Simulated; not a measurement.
**Formation energy of AcRu₂ in the AlB2-type structure**

Computed with an electronic-structure code (plane waves, PAW, 600 eV cutoff): PBEsol, scalar-relativistic, no spin polarisation, 8×8×8 k-mesh, Gaussian smearing of 0.05 eV. The datasets are the program's generated set soft_2.

The structure was built from a prototype; whether the compound forms in it isn't claimed.

It takes space group P6/mmm (No. 191, hexagonal). The conventional cell has a = 4.177 Å, b = 4.177 Å, c = 4.619 Å, α = 90.00°, β = 90.00°, γ = 120.00°. Ac (site symmetry 6/mmm) has 12 Ru at 3.34 Å as nearest neighbours. Around Ru (site symmetry -6m2) lie 3 Ru at 2.41 Å. (Neighbours are counted to 15 % beyond the shortest distance.)

The elements were computed in their standard states with the same datasets, cutoff and functional (metals past bismuth relaxed, though not below 94.5 % of their measured volumes, the rest of the way estimated from pressure and bulk modulus). Absolute energies hang on the potentials; compare differences alone.

Energy of the relaxed cell (3 atoms, smearing extrapolated to zero): -27490.913 eV. Elements, in eV/atom: Ac -15858.377, Ru -5816.505.

Task: What is the formation energy?

Result: [-27490.913 − (1 × -15858.377 + 2 × -5816.505)] / 3 = 0.16 eV/atom, or 15 kJ per mole of atoms.

The value is for 0 K, without zero-point energy. A positive value means that this structure is unstable even against the elements at this level.

With 53 valence electrons in the calculation's cell and no magnetic order, the bands, two electrons each, can't all be full or empty: band theory demands a metal. (Only strong correlation, outside this picture, could make a Mott insulator of it.)

Spin–orbit coupling, which matters for such heavy elements, is left out.

Wall-clock times with 3 atoms in the input, where recorded: PBEsol fixed-volume relaxation (4 runs), 29 to 38 s each; PBEsol single point, 33 s. They ran on 4 threads (processor not recorded). Launch command: `dft run input.yaml --threads 4 --pin off --max-ram 4096MiB --backend cpu --events-out ev --progress --plain --runs-dir out`. This isn't a like-for-like benchmark. The program was a development build.
